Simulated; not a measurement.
An unnamed-code run. Input:

Unnamed-code input:
```yaml
crystal:
  lattice:
    - [12.4388906887, 0.0, 0.0]
    - [0.0, 4.0022961742, 0.0]
    - [0.0, 0.0, 11.7413062846]
  atoms:
    - { symbol: Sb, position: [0.1393600348, 0.75, 0.037202442] }
    - { symbol: Sb, position: [0.8606399652, 0.25, 0.962797558] }
    - { symbol: Sb, position: [0.3606399652, 0.25, 0.537202442] }
    - { symbol: Sb, position: [0.6393600348, 0.75, 0.462797558] }
    - { symbol: Sb, position: [0.0363032306, 0.25, 0.3292747467] }
    - { symbol: Sb, position: [0.9636967694, 0.75, 0.6707252533] }
    - { symbol: Sb, position: [0.4636967694, 0.75, 0.8292747467] }
    - { symbol: Sb, position: [0.5363032306, 0.25, 0.1707252533] }
    - { symbol: Se, position: [0.9495278654, 0.75, 0.1273646403] }
    - { symbol: Se, position: [0.0504721346, 0.25, 0.8726353597] }
    - { symbol: Se, position: [0.5504721346, 0.25, 0.6273646403] }
    - { symbol: Se, position: [0.4495278654, 0.75, 0.3726353597] }
    - { symbol: Se, position: [0.2052599469, 0.25, 0.1907790096] }
    - { symbol: Se, position: [0.7947400531, 0.75, 0.8092209904] }
    - { symbol: Se, position: [0.2947400531, 0.75, 0.6907790096] }
    - { symbol: Se, position: [0.7052599469, 0.25, 0.3092209904] }
    - { symbol: Se, position: [0.6276091417, 0.75, 0.054163414] }
    - { symbol: Se, position: [0.3723908583, 0.25, 0.945836586] }
    - { symbol: Se, position: [0.8723908583, 0.25, 0.554163414] }
    - { symbol: Se, position: [0.1276091417, 0.75, 0.445836586] }
kpoints:
  mp_grid: { grid: [3, 7, 3] }
hamiltonian:
  xc: r2scan
  pseudopotentials: { kind: paw }
scf:
  occupations: { method: gaussian, width: 0.01 }
relax:
  f_tol: 0.01
  max_steps: 60
  cell: { stress_tol: 0.008 }
output: { eigenvalues: true }
```

Output (shortened):

```
Relaxation: its limit of steps is 60 (relax.max_steps)
Pseudopotentials: kind: paw
Pseudopotential: Sb, paw, valence charge 15
Pseudopotential: Se, paw, valence charge 16
Functional definition: r2SCAN
Crystal: 20 atoms, lattice volume = 584.531 Å³
Basis set: ecut = 500 eV, 14837 PW (Γ), exchange–correlation on 384×120×360 points (64 copies of the dense FFT grid, shifted against one another)
Bands: 188, of which v1, the nominal top of the filled ones, is band 156 counted from 1 (155 counted from 0)
Symmetry: 8 space group operations
Space group: Pnma (ITA 62), of the structure as read, at distance tolerance 8.4e-5 Å
k-points: 16 of 63
PAW frozen core: Sb, regenerated for the run's functional
PAW frozen core: Se, regenerated for the run's functional
Initial wavefunctions: pseudopotential atomic-orbital guess
Eigensolver: davidson
Functional: x = r2scan, c = r2scan; τ floored in thin density (d = 2e-4 eV/Å³)
all-band conjugate gradients solve this SCF's bands
SCF 1 converged in 8 iterations: F = -117736.257053 eV  dr2 = 6.96e-8
relax step   1: F+E_penalty+E_count = -117736.25705330 eV  Δ(F+E_penalty+E_count) = +0.000e0 eV  max|allowed force component| = 1.056e-2 eV/Å  Δτ_max = 0.0000 Å  P = +0.008 GPa  Ω = 584.531 Å³  (8 SCF iters, dr2 threshold 1.00e-7 eV, accepted)
density extrapolation: transplant  |δρ|_rms = 2.456e-2 e/Å³  SAD shift = 8.629e-2 e/Å³
Crystal: 20 atoms, lattice volume = 584.162 Å³
Basis set: ecut = 500 eV, 14841 PW (Γ), exchange–correlation on 384×120×360 points (64 copies of the dense FFT grid, shifted against one another)
Initial density: handed on by an earlier stage of this run
Initial wavefunctions: those handed on with the density
SCF 2 converged in 8 iterations: F = -117736.254620 eV  dr2 = 3.05e-9
relax step   2: F+E_penalty+E_count = -117736.25461967 eV  Δ(F+E_penalty+E_count) = +2.434e-3 eV  max|allowed force component| = 4.243e-2 eV/Å  Δτ_max = 0.0241 Å  P = -0.021 GPa  Ω = 584.162 Å³  energy of the carried Pulay correction = +1.533e-5 eV  (8 SCF …
density extrapolation: transplant  |δρ|_rms = 2.457e-2 e/Å³  SAD shift = 6.713e-2 e/Å³
Crystal: 20 atoms, lattice volume = 584.839 Å³
Basis set: ecut = 500 eV, 14861 PW (Γ), exchange–correlation on 384×120×360 points (64 copies of the dense FFT grid, shifted against one another)
SCF 3 converged in 11 iterations: F = -117736.257430 eV  dr2 = 4.05e-12
relax step   3: F+E_penalty+E_count = -117736.25743049 eV  Δ(F+E_penalty+E_count) = -3.772e-4 eV  max|allowed force component| = 1.108e-2 eV/Å  Δτ_max = 0.0056 Å  P = -0.008 GPa  Ω = 584.839 Å³  energy of the carried Pulay correction = -1.282e-5 eV  (11 SCF iters, accepted)
density extrapolation: transplant  |δρ|_rms = 2.456e-2 e/Å³  SAD shift = 3.247e-2 e/Å³
Crystal: 20 atoms, lattice volume = 585.325 Å³
Basis set: ecut = 500 eV, 14857 PW (Γ), exchange–correlation on 384×120×360 points (64 copies of the dense FFT grid, shifted against one another)
SCF 4 converged in 8 iterations: F = -117736.257269 eV  dr2 = 2.31e-9
relax step   4: F+E_penalty+E_count = -117736.25726868 eV  Δ(F+E_penalty+E_count) = +1.618e-4 eV  max|allowed force component| = 2.401e-2 eV/Å  Δτ_max = 0.0134 Å  P = +0.026 GPa  Ω = 585.325 Å³  energy of the carried Pulay correction = -3.305e-5 eV  (8 SCF …
density extrapolation: transplant  |δρ|_rms = 2.457e-2 e/Å³  SAD shift = 1.833e-2 e/Å³
Crystal: 20 atoms, lattice volume = 585.313 Å³
SCF 5 converged in 11 iterations: F = -117736.257716 eV  dr2 = 8.77e-13
relax step   5: F+E_penalty+E_count = -117736.25771575 eV  Δ(F+E_penalty+E_count) = -2.853e-4 eV  max|allowed force component| = 3.850e-3 eV/Å  Δτ_max = 0.0065 Å  P = +0.000 GPa  Ω = 585.313 Å³  energy of the carried Pulay correction = -3.253e-5 eV  (11 SCF iters, accepted)
density extrapolation: transplant  |δρ|_rms = 2.456e-2 e/Å³  SAD shift = 1.371e-2 e/Å³
Crystal: 20 atoms, lattice volume = 585.614 Å³
SCF 6 converged in 8 iterations: F = -117736.257774 eV  dr2 = 1.55e-10
relax step   6: F+E_penalty+E_count = -117736.25777413 eV  Δ(F+E_penalty+E_count) = -5.838e-5 eV  max|allowed force component| = 2.990e-3 eV/Å  Δτ_max = 0.0032 Å  P = +0.002 GPa  Ω = 585.614 Å³  energy of the carried Pulay correction = -4.506e-5 eV  (8 SCF …
Crystal: 20 atoms, lattice volume = 585.614 Å³
Initial wavefunctions: pseudopotential atomic-orbital guess (no wavefunctions were taken with the density)
SCF 7 converged in 6 iterations: F = -117736.257822 eV  dr2 = 1.69e-12
relax step   7: F+E_penalty+E_count = -117736.25782187 eV  Δ(F+E_penalty+E_count) = -4.774e-5 eV  max|allowed force component| = 2.988e-3 eV/Å  Δτ_max = 0.0000 Å  P = +0.002 GPa  Ω = 585.614 Å³  stress off target by 4.85e-3 GPa  SCF on the basis re-selected …
SCF converged after 6 iterations
Stability not checked: this state was not tested for a lower state beside it, because too few of the mixer's solves of this state at the end of the SCF gave a …
Free energy (F): -117736.257822 eV
Harris-Foulkes:  -117736.257822 eV  (|F-HF|=0.00e0)
Internal energy: -117736.257822 eV  (E = F + TS)
E sigma→0 (E₀):  -117736.257822 eV
Fermi energy:    7.722266 eV
--- Per-component energies (eV) ---
  E_band       = -6540.913260
  E_kinetic    = 3060.573693
  E_local      = -45400.628411  (includes V_loc(G=0)·N_el)
  E_nonlocal   = -4245.011439
  E_hartree    = 21781.764995
  E_xc         = -2193.125376
  E_vxc        = -2083.846084  (∫ρ·V_xc dr)
  E_paw        = -59905.521930  (= ΣΔE_a)
  E_vpaw       = -1553.436286  (= ΣTr[D̂ρ^β])
  E_aug_tail   = -0.002503  (compensation charges beyond the density's cutoff)
  E_vtau       = 117.907807  (kinetic-family band-sum trace: ∫τ·v_τ [+ j·A + Jᵃ·Aᵃ] dr)
  E_ewald      = -30817.177903
  E_core_change = -17.128947  (= ΣΔE_core)
  E_smearing   =  0.000000  (= −TS)
  E_closure    =  0.000000  (closes the sum)
  Σ components = -117736.257822   (vs F -117736.257822, Δ=0.00e0)
--- Forces (eV/Å), atoms counted from 1 ---
  atom   1  Sb     0.00086321     0.00000000    -0.00294534
  atom   2  Sb    -0.00086321     0.00000000     0.00294534
  atom   3  Sb    -0.00086321     0.00000000    -0.00294534
  atom   4  Sb     0.00086321     0.00000000     0.00294534
  atom   5  Sb    -0.00095140     0.00000000    -0.00298810
  atom   6  Sb     0.00095140     0.00000000     0.00298810
  atom   7  Sb     0.00095140     0.00000000    -0.00298810
  atom   8  Sb    -0.00095140     0.00000000     0.00298810
  atom   9  Se    -0.00017888     0.00000000     0.00131765
  atom  10  Se     0.00017888     0.00000000    -0.00131765
  atom  11  Se     0.00017888     0.00000000     0.00131765
  atom  12  Se    -0.00017888     0.00000000    -0.00131765
  atom  13  Se    -0.00110529     0.00000000     0.00218731
  atom  14  Se     0.00110529     0.00000000    -0.00218731
  atom  15  Se     0.00110529     0.00000000     0.00218731
  atom  16  Se    -0.00110529     0.00000000    -0.00218731
  atom  17  Se     0.00190373     0.00000000    -0.00159673
  atom  18  Se    -0.00190373     0.00000000     0.00159673
  atom  19  Se    -0.00190373     0.00000000    -0.00159673
  atom  20  Se     0.00190373     0.00000000     0.00159673
  max |Σ_I F_I| component: 1.08e-18 eV/Å
--- Stress (GPa, compression-positive) ---
       -0.000302       0.000000       0.000000
        0.000000       0.000562       0.000000
        0.000000       0.000000       0.004848
  P = ⅓ Tr σ = 0.0017 GPa (0.017 kbar)
  The stress holds the Pulay correction. Without it, at fixed plane waves, as pw.x and ABINIT print it: P = -0.0050 GPa
  The stress includes an estimate of the error left by incomplete SCF convergence (largest component  0.0000 GPa …
--- Band table (eV; the first three rows and the last of 16) ---
  k-point 0: bands = ["-40.8859", "-40.8859", "-40.8859", "-40.8859", "-40.8735", "-40.8735", "-40.8735", "-40.8735", "-40.8598", "-40.8598", "-40.8598", "-40.8598", "-40.8282", "-40.8282", "-40.8282", "-40.8282", "-40.8237", "-40.8237", "-40.8237", …
  k-point 1: bands = ["-40.8859", "-40.8859", "-40.8859", "-40.8859", "-40.8735", "-40.8735", "-40.8735", "-40.8735", "-40.8598", "-40.8598", "-40.8598", "-40.8598", "-40.8282", "-40.8282", "-40.8282", "-40.8282", "-40.8237", "-40.8237", "-40.8237", …
  k-point 2: bands = ["-40.8859", "-40.8859", "-40.8859", "-40.8859", "-40.8735", "-40.8735", "-40.8735", "-40.8735", "-40.8598", "-40.8598", "-40.8598", "-40.8598", "-40.8282", "-40.8282", "-40.8282", "-40.8282", "-40.8236", "-40.8236", "-40.8236", …
  k-point 15: bands = ["-40.8858", "-40.8858", "-40.8858", "-40.8858", "-40.8735", "-40.8735", "-40.8735", "-40.8735", "-40.8598", "-40.8598", "-40.8598", "-40.8598", "-40.8283", "-40.8283", "-40.8283", "-40.8283", "-40.8234", "-40.8234", "-40.8234", …
  band table: 188 of 188 bands, residual norms ≤ 1.0e-3 eV
--- Relaxed structure (6 steps of the walk, 4 accepted, 1 SCFs on fresh bases) ---
  F+E_penalty+E_count = -117736.25782187 eV   max|allowed force component| = 2.988e-3 eV/Å   (the final SCF, on the basis selected at the relaxed cell)
to start a new deck from the relaxed geometry:
  cell:  # Å, volume = 585.6142 Å³
    - [12.435878487983892, 0.0, 0.0]
    - [0.0, 3.998668019574384, 1.9250028230717846e-87]
    - [0.0, 5.647270157092586e-87, 11.77659629724148]
  atoms:
    - { symbol: Sb, position: [0.13929586812841563, 0.75, 0.03677987076009041] }
    - { symbol: Sb, position: [0.8607041318715843, 0.25, 0.9632201292399094] }
    - { symbol: Sb, position: [0.36070413187158434, 0.25, 0.5367798707600904] }
    - { symbol: Sb, position: [0.6392958681284157, 0.75, 0.4632201292399096] }
    - { symbol: Sb, position: [0.037428244310701755, 0.25, 0.3290554046733979] }
    - { symbol: Sb, position: [0.9625717556892984, 0.75, 0.670944595326602] }
    - { symbol: Sb, position: [0.46257175568929826, 0.75, 0.8290554046733978] }
    - { symbol: Sb, position: [0.5374282443107017, 0.25, 0.17094459532660208] }
    - { symbol: Se, position: [0.9494125484087673, 0.75, 0.12678672843860336] }
    - { symbol: Se, position: [0.050587451591232756, 0.25, 0.8732132715613967] }
    - { symbol: Se, position: [0.5505874515912328, 0.25, 0.6267867284386034] }
    - { symbol: Se, position: [0.44941254840876715, 0.75, 0.37321327156139666] }
    - { symbol: Se, position: [0.2054205115133089, 0.25, 0.19026113382528748] }
    - { symbol: Se, position: [0.7945794884866911, 0.75, 0.8097388661747126] }
    - { symbol: Se, position: [0.2945794884866911, 0.75, 0.6902611338252874] }
    - { symbol: Se, position: [0.705420511513309, 0.25, 0.3097388661747125] }
    - { symbol: Se, position: [0.6280764164132197, 0.75, 0.05416802263804504] }
    - { symbol: Se, position: [0.37192358358678035, 0.25, 0.945831977361955] }
    - { symbol: Se, position: [0.8719235835867803, 0.25, 0.554168022638045] }
    - { symbol: Se, position: [0.12807641641321957, 0.75, 0.4458319773619549] }
```

Cost: about 20 core-minutes (a rough figure) on shared cores.

The cell was relaxed with r²SCAN under the symmetry of its start. A crystal of weakly bound chains computed without a dispersion correction: the cell and the soft elastic constants depend strongly on that. Scalar-relativistic: spin–orbit coupling is off unless named, which matters more the heavier the elements.

Potentials: the later of the program's two PAW sets.

The unnamed code is a plane-wave DFT program.
